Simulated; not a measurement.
## From formation energies to a reaction energy: Mg3BeS

Computed with DFT PBE, scalar-relativistic, plane waves, PAW. All cells share a 420 eV cutoff and Γ-centred k meshes spaced at most about 0.3 Å⁻¹ (about 0.25 or finer for metals, 2π included). No spin polarisation.

Energies over the elements count from the elements' standard structures at the same level, with no fitted energy shifts.

All energies are static (0 K, no zero-point motion). The reference form of S is held partly by dispersion forces, which this level lacks.

A trial structure of Mg3BeS (reached from: AlSiTe3 type (P-31m); relaxed: space group P-31m (No. 162), a = 7.310 Å, c = 4.190 Å) has a formation energy of -0.136 eV/atom. At its composition the lowest mixture among the elements and 8 reference phases computed alike (others may be missing) consists of these:

| phase | source | ΔE_f (eV/atom) |
| --- | --- | --- |
| Mg (solid) | element | -0.002 |
| Be (solid) | element | 0.000 |
| MgS (Fm-3m) | textbook type | -1.444 |

The lowest database cell of Mg (-0.002) lies slightly below the reference, hence the non-zero entry.

Q: Write the balanced decomposition and find its energy per atom, per formula unit and per mole of formula units.

A: Balancing Mg, Be and S gives Mg3BeS → 2 Mg + Be + MgS. The left side holds 5 atoms, and the products take 2/5 (Mg), 1/5 (Be) and 2/5 (MgS) of them. The mixture therefore lies at 2/5 × (-0.002) + 1/5 × (0.000) + 2/5 × (-1.444) = -0.578 eV/atom. The reaction energy is -0.578 − (-0.136) = -0.442 eV/atom. Times 5 atoms that is -2.210 eV per Mg3BeS, and times 96.485 it is -213 kJ per mole of Mg3BeS. Decomposition is downhill, so the trial structure is unstable against this mixture.
